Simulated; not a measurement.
In$_{2}$O$_{3}$:
Space group R-3c, hexagonal axes (No. 167); a = b = 5.508 Å, c = 14.562 Å, α = β = 90.00°, γ = 120.00°

| atom | site | symmetry | x | y | z |
|---|---|---|---|---|---|
| In | 12c | 3. | 0.0000 | 0.0000 | 0.1430 |
| O | 18e | .2 | 0.2966 | 0.2966 | 0.7500 |
(The calculation used a cell of 10 atoms; values per cell refer to that cell.)

Relaxed at zero pressure with r²SCAN (plane waves, PAW).

The volume is lowered by 9 % and shape and atoms relax at that volume. What pressure results, and how do the axes share the change?

19.6 GPa; a -2.0 %, b -2.0 %, c -5.2 %; the energy rises by 65 meV/atom.

The gap sampled on the k-mesh is 1.80 eV before. And after?

2.36 eV.

Give the new structure.


Space group R-3c, hexagonal axes (No. 167); a = 5.3972 Å, b = 5.3972 Å, c = 13.8002 Å, α = 90.00°, β = 90.00°, γ = 120.00°

| atom | site | symmetry | x | y | z |
|---|---|---|---|---|---|
| In | 12c | 3. | 0.0000 | 0.0000 | 0.1398 |
| O | 18e | .2 | 0.2944 | 0.2944 | 0.7500 |

The phase is kept; no other phase was compared at this pressure.

The workflow started from a Materials Project entry (that database holds measured and hypothetical structures alike); the Crystallography Open Database files this formula in space group No. 167, but the cells were not matched. It is not the phase usual at ambient conditions (space group No. 206). Symmetry was held in the r²SCAN relaxation; its stability against distortions is not shown here. Spin–orbit coupling is left out wherever it is not named.

Potentials: the later of the program's two PAW sets.
